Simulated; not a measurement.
## Calculated ⁹⁷Mo nuclear quadrupole resonance for MoS2

Cell: a COD entry, its atoms then relaxed with PBE in this cell.

```
CELL_PARAMETERS angstrom
3.14000 0.00000 0.00000
-1.57000 2.71932 0.00000
0.00000 0.00000 12.53000
ATOMIC_POSITIONS crystal
Mo 0.33333 0.66667 0.25000
Mo 0.66667 0.33333 0.75000
S 0.33333 0.66667 0.62446
S 0.66667 0.33333 0.12446
S 0.33333 0.66667 0.87554
S 0.66667 0.33333 0.37554
```

Atoms are numbered from 1 in the order listed; like atoms form one site, named after its first atom.

Computed with an electronic-structure code: DFT, LDA, plane waves and PAW, scalar-relativistic, collinear spin, 420 eV cutoff, Γ-centred 16×16×4 k-points, Fermi–Dirac smearing 0.02 eV. Start moments as typed (μB): 2 on each Mo, none on the rest.

⁹⁷Mo: I = 5/2, Q = 255.0 mb (year-2017 value). Static lattice, zero field.

**Question.** The simulated lines lie at 6.70, 13.4 MHz. What are |C_Q|, η and |V_zz| at Mo?

**Answer.** For I = 5/2 and η = 0 the lines are 3|C_Q|/20 and twice that; η pulls their ratio below 2. Here |C_Q| = 44.6 MHz, η = 0.00 and |V_zz| = 7.24 × 10²¹ V/m². The calculation gives V_zz negative; the lines don't show the sign. The site has 6 S at 2.40 Å.

An axis of threefold or higher order runs through Mo, so V_zz lies along it and η is zero.

At this cell the principal stresses reach 5 GPa in size with LDA, which can matter for small gradients. The largest force is 0.4 eV/Å, so the atoms aren't at the calculated equilibrium and relaxing them would move these values. Without spin–orbit coupling (the program notes it for Mo) the gradients can shift by some per cent, and by up to a factor of two, as the program warns. The start moments die out, and the run ends without spin.

Time and hardware: the run behind this (6 atoms in its input) took 16 s of wall time on one thread of AMD EPYC 9R45 (Zen 5), with a peak memory of 0.77 GiB. Command: `dft run input.yaml --threads 1 --pin off --max-ram 3072MiB --backend cpu --events-out ev --progress --plain --runs-dir out`. The host was shared with other jobs. The program was a development build.
